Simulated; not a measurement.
A run. Input:

Input:
```yaml
crystal:
  lattice:
    - [0.0, 3.0313651344, 3.0313651344]
    - [3.0313651344, 0.0, 3.0313651344]
    - [3.0313651344, 3.0313651344, 0.0]
  atoms:
    - { symbol: Al, position: [0.25, 0.25, 0.25] }
    - { symbol: Al, position: [0.75, 0.75, 0.75] }
    - { symbol: Au, position: [0.0, 0.0, 0.0] }
kpoints:
  mp_grid: { grid: [12, 12, 12] }
basis: { xc_grid: 2 }
hamiltonian:
  xc: pbe
  pseudopotentials: { kind: paw }
scf:
  occupations: { method: gaussian, width: 0.1 }
relax:
  f_tol: 0.01
  max_steps: 60
  cell: { stress_tol: 0.015 }
output: { eigenvalues: true }
```

Output (shortened):

```
Pseudopotential: Al, paw, valence charge 3
Pseudopotential: Au, paw, valence charge 19
Functional definition: PBE
Crystal: 3 atoms, lattice volume = 55.711 Å³
Basis set: ecut = 420 eV, 1067 PW (Γ), exchange–correlation on 60×60×60 points (8 copies of the dense FFT grid, shifted against one another)
Bands: 17, of which v1, the nominal top of the filled ones, is band 13 counted from 1 (12 counted from 0)
Symmetry: 48 space group operations
Space group: Fm-3m (ITA 225), of the structure as read, at distance tolerance 3.8e-5 Å
k-points: 72 of 1728
SCF iter   1: F=—  HF=-14225.636729 eV  |F-HF|=—  |Δ(HF+E_count)|=         —  Δρ=2.75e-3  dr2=4.07e-3  ethr=1.77e-3  ⟨swp⟩=5.2  Hψ=6110  notcnv=0
preconditioner: auto → Kerker (q_TF=auto, 2.387 Å⁻¹)
SCF iter   2: F=—  HF=-14225.637041 eV  |F-HF|=—  |Δ(HF+E_count)|=   3.11e-4  Δρ=1.18e-3  dr2=7.81e-4  ethr=1.63e-5  ⟨swp⟩=2.3  Hψ=2275  notcnv=0
SCF iter   3: F=—  HF=-14225.637416 eV  |F-HF|=—  |Δ(HF+E_count)|=   3.75e-4  Δρ=6.37e-4  dr2=3.03e-4  ethr=3.12e-6  ⟨swp⟩=1.1  Hψ=1199  notcnv=0
SCF iter   4: F=—  HF=-14225.637626 eV  |F-HF|=—  |Δ(HF+E_count)|=   2.10e-4  Δρ=1.42e-4  dr2=2.07e-5  ethr=1.21e-6  ⟨swp⟩=2.0  Hψ=1715  notcnv=0
SCF iter   5: F=—  HF=-14225.637602 eV  |F-HF|=—  |Δ(HF+E_count)|=   2.37e-5  Δρ=5.36e-5  dr2=2.91e-6  ethr=8.29e-8  ⟨swp⟩=2.0  Hψ=1752  notcnv=0
SCF iter   6: F=—  HF=-14225.637603 eV  |F-HF|=—  |Δ(HF+E_count)|=   9.74e-7  Δρ=1.56e-5  dr2=1.45e-7  ethr=1.17e-8  ⟨swp⟩=2.0  Hψ=1778  notcnv=0
SCF iter   7: F=-14225.637603 eV  HF=-14225.637603 eV  |F-HF|=5.86e-10  |Δ(HF+E_count)|=   3.22e-8  Δρ=1.85e-6  dr2=1.74e-9  ethr=4.00e-10  ⟨swp⟩=5.6  Hψ=5285  notcnv=0
SCF 1 converged in 7 iterations: F = -14225.637603 eV  dr2 = 1.74e-9
relax step   1: F+E_penalty+E_count = -14225.63760316 eV  Δ(F+E_penalty+E_count) = +0.000e0 eV  max|allowed force component| = 2.930e-17 eV/Å  Δτ_max = 0.0000 Å  P = -0.093 GPa  Ω = 55.711 Å³  (7 SCF iters, dr2 threshold 1.00e-7 eV, accepted)
Crystal: 3 atoms, lattice volume = 55.644 Å³
iter 1 solved again at ethr=5.99e-8 eV; its pass at ethr=3.10e-3 eV (dr2=1.50e-5 eV) is discarded
SCF iter   1: F=—  HF=-14225.637685 eV  |F-HF|=—  |Δ(HF+E_count)|=         —  Δρ=1.60e-4  dr2=2.26e-5  ethr=5.99e-8  ⟨swp⟩=2.1  Hψ=6864  notcnv=0
preconditioner: auto → Kerker (q_TF=auto, 2.388 Å⁻¹)
SCF iter   2: F=—  HF=-14225.637637 eV  |F-HF|=—  |Δ(HF+E_count)|=   4.80e-5  Δρ=5.97e-5  dr2=1.91e-6  ethr=5.99e-8  ⟨swp⟩=2.5  Hψ=1838  notcnv=0
SCF iter   3: F=—  HF=-14225.637637 eV  |F-HF|=—  |Δ(HF+E_count)|=   4.62e-7  Δρ=2.47e-5  dr2=2.28e-7  ethr=7.65e-9  ⟨swp⟩=2.1  Hψ=1979  notcnv=0
SCF iter   4: F=-14225.637637 eV  HF=-14225.637637 eV  |F-HF|=3.26e-9  |Δ(HF+E_count)|=   8.41e-9  Δρ=3.75e-6  dr2=8.04e-9  ethr=8.60e-11  ⟨swp⟩=3.0  Hψ=5045  notcnv=0
SCF 2 converged in 4 iterations: F = -14225.637637 eV  dr2 = 8.04e-9
relax step   2: F+E_penalty+E_count = -14225.63763670 eV  Δ(F+E_penalty+E_count) = -3.354e-5 eV  max|allowed force component| = 4.934e-17 eV/Å  Δτ_max = 0.0000 Å  P = +0.035 GPa  Ω = 55.644 Å³  energy of the carried Pulay correction = +2.122e-5 eV  (4 SCF …
Crystal: 3 atoms, lattice volume = 55.662 Å³
iter 1 solved again at ethr=4.51e-9 eV; its pass at ethr=3.10e-3 eV (dr2=1.13e-6 eV) is discarded
SCF iter   1: F=—  HF=-14225.637676 eV  |F-HF|=—  |Δ(HF+E_count)|=         —  Δρ=4.40e-5  dr2=1.72e-6  ethr=4.51e-9  ⟨swp⟩=2.1  Hψ=6854  notcnv=0
preconditioner: auto → Kerker (q_TF=auto, 2.388 Å⁻¹)
SCF iter   2: F=—  HF=-14225.637633 eV  |F-HF|=—  |Δ(HF+E_count)|=   4.30e-5  Δρ=1.56e-5  dr2=1.32e-7  ethr=4.51e-9  ⟨swp⟩=2.3  Hψ=1819  notcnv=0
SCF iter   3: F=—  HF=-14225.637633 eV  |F-HF|=—  |Δ(HF+E_count)|=   3.64e-8  Δρ=6.34e-6  dr2=1.41e-8  ethr=5.29e-10  ⟨swp⟩=2.1  Hψ=2040  notcnv=0
SCF iter   4: F=-14225.637633 eV  HF=-14225.637633 eV  |F-HF|=4.55e-11  |Δ(HF+E_count)|=   2.16e-9  Δρ=8.16e-7  dr2=1.97e-10  ethr=1.20e-11  ⟨swp⟩=4.3  Hψ=4223  notcnv=0
SCF 3 converged in 4 iterations: F = -14225.637633 eV  dr2 = 1.97e-10
relax step   3: F+E_penalty+E_count = -14225.63763291 eV  Δ(F+E_penalty+E_count) = +3.786e-6 eV  max|allowed force component| = 7.710e-17 eV/Å  Δτ_max = 0.0000 Å  P =  0.000 GPa  Ω = 55.662 Å³  energy of the carried Pulay correction = +1.545e-5 eV  (4 SCF …
Crystal: 3 atoms, lattice volume = 55.662 Å³
iter 1 solved again at ethr=1.64e-8 eV; its pass at ethr=3.10e-3 eV (dr2=4.10e-6 eV) is discarded
SCF iter   1: F=—  HF=-14225.637651 eV  |F-HF|=—  |Δ(HF+E_count)|=         —  Δρ=2.26e-6  dr2=5.38e-10  ethr=1.64e-8  ⟨swp⟩=3.8  Hψ=9925  notcnv=0
preconditioner: auto → Kerker (q_TF=auto, 2.388 Å⁻¹)
SCF iter   2: F=—  HF=-14225.637611 eV  |F-HF|=—  |Δ(HF+E_count)|=   3.96e-5  Δρ=1.17e-6  dr2=1.47e-10  ethr=2.15e-12  ⟨swp⟩=3.1  Hψ=2672  notcnv=0
SCF iter   3: F=—  HF=-14225.637611 eV  |F-HF|=—  |Δ(HF+E_count)|=  2.26e-10  Δρ=2.76e-7  dr2=1.23e-11  ethr=1.00e-12  ⟨swp⟩=1.0  Hψ=1233  notcnv=0
SCF iter   4: F=-14225.637611 eV  HF=-14225.637611 eV  |F-HF|=1.46e-11  |Δ(HF+E_count)|=    0.00e0  Δρ=5.41e-8  dr2=1.28e-12  ethr=1.00e-12  ⟨swp⟩=5.7  Hψ=5303  notcnv=0
SCF 4 converged in 4 iterations: F = -14225.637611 eV  dr2 = 1.28e-12
relax step   4: F+E_penalty+E_count = -14225.63761132 eV  Δ(F+E_penalty+E_count) = +2.160e-5 eV  max|allowed force component| = 5.551e-17 eV/Å  Δτ_max = 0.0000 Å  P =  0.000 GPa  Ω = 55.662 Å³  stress off target by 2.45e-4 GPa  SCF on the basis re-selected at …
basis re-selected at this cell: Δ(F+E_penalty+E_count) = +2.160e-5 eV, ΔP =  0.000 GPa vs the last step
the relaxation is at rest under the 48 symmetry operations that the run kept from its start: a minimum is not shown …
SCF converged after 4 iterations
Stability not checked: this state was not tested for a lower state beside it, because too few of the mixer's solves of this state at the end of the SCF gave a …
Free energy (F): -14225.637611 eV
Harris-Foulkes:  -14225.637611 eV  (|F-HF|=1.46e-11)
Internal energy: -14225.632929 eV  (E = F + TS)
E sigma→0 (E₀):  -14225.635270 eV
Entropy (-TS):   -0.004683 eV (-1.561 meV/atom)
Fermi energy:    10.830595 eV
--- Per-component energies (eV) ---
  E_band       = -382.605948
  E_kinetic    = 648.718556
  E_local      = -3002.054578  (includes V_loc(G=0)·N_el)
  E_nonlocal   = 88.508871
  E_hartree    = 1290.951030
  E_xc         = -308.838491
  E_vxc        = -335.118573  (∫ρ·V_xc dr)
  E_paw        = -10638.242436  (= ΣΔE_a)
  E_vpaw       = -364.563650  (= ΣTr[D̂ρ^β])
  E_aug_tail   = 0.001404  (compensation charges beyond the density's cutoff)
  E_ewald      = -2304.677285
  E_smearing   = -0.004683  (= −TS)
  E_closure    =  0.000000  (closes the sum)
  Σ components = -14225.637611   (vs F -14225.637611, Δ=0.00e0)
  [band-id]    e_kinetic+e_local+e_nonlocal+2·e_hartree+e_vxc+e_vpaw+e_augmentation_tail = -382.605910   (vs E_band -382.605948, Δ=3.78e-5)
--- Forces (eV/Å), atoms counted from 1 ---
  atom   1  Al     0.00000000     0.00000000     0.00000000
  atom   2  Al     0.00000000     0.00000000     0.00000000
  atom   3  Au     0.00000000     0.00000000     0.00000000
  max |Σ_I F_I| component: 2.78e-17 eV/Å
--- Stress (GPa, compression-positive) ---
       -0.000245       0.000000       0.000000
        0.000000      -0.000245       0.000000
        0.000000       0.000000      -0.000245
  P = ⅓ Tr σ = -0.0002 GPa (-0.002 kbar)
--- Band table (eV; the first three rows and the last of 72) ---
  k-point 0: bands = ["-96.2587", "-47.6427", "-47.6427", "-47.6427", "0.4895", "4.3936", "4.3936", "4.3936", "5.3191", "5.3191", "12.8484", "13.7611", "13.7611", "13.7611", "14.6041", "14.6041", "14.6041"]
  k-point 1: bands = ["-96.2587", "-47.6428", "-47.6427", "-47.6427", "0.5786", "4.3626", "4.4161", "4.4161", "5.3142", "5.3142", "12.1981", "13.0936", "13.3570", "13.3570", "15.0366", "15.0366", "15.5581"]
  k-point 2: bands = ["-96.2587", "-47.6429", "-47.6427", "-47.6427", "0.8414", "4.2843", "4.4747", "4.4747", "5.3072", "5.3072", "10.4869", "12.7432", "12.7432", "13.2209", "15.3752", "15.3752", "15.7662"]
  k-point 71: bands = ["-96.2587", "-47.6433", "-47.6433", "-47.6430", "3.9381", "3.9381", "4.6738", "4.7272", "5.1720", "5.7352", "6.8617", "6.8617", "8.6875", "14.8265", "14.8265", "15.9363", "16.0927"]
--- Relaxed structure (3 steps of the walk, 3 accepted, 1 SCFs on fresh bases) ---
  F+E_penalty+E_count = -14225.63761132 eV   max|allowed force component| = 5.551e-17 eV/Å   (the final SCF, on the basis selected at the relaxed cell)
  cell:  # Å, volume = 55.6622 Å³
    - [0.0, 3.0304709647652377, 3.0304709647652377]
    - [3.0304709647652377, 0.0, 3.0304709647652377]
    - [3.0304709647652377, 3.0304709647652377, 0.0]
  atoms:
    - { symbol: Al, position: [0.24999999999999997, 0.24999999999999997, 0.24999999999999997] }
    - { symbol: Al, position: [0.7499999999999999, 0.7499999999999999, 0.7499999999999999] }
    - { symbol: Au, position: [0.0, 0.0, 0.0] }
```

Cost: around 15 core-seconds (rough) on shared cores.

Symmetry was held in the PBE relaxation. Scalar-relativistic: spin–orbit coupling is off unless named, which matters more the heavier the elements.

Potentials: the later of the program's two PAW sets.

The program is a plane-wave DFT code.
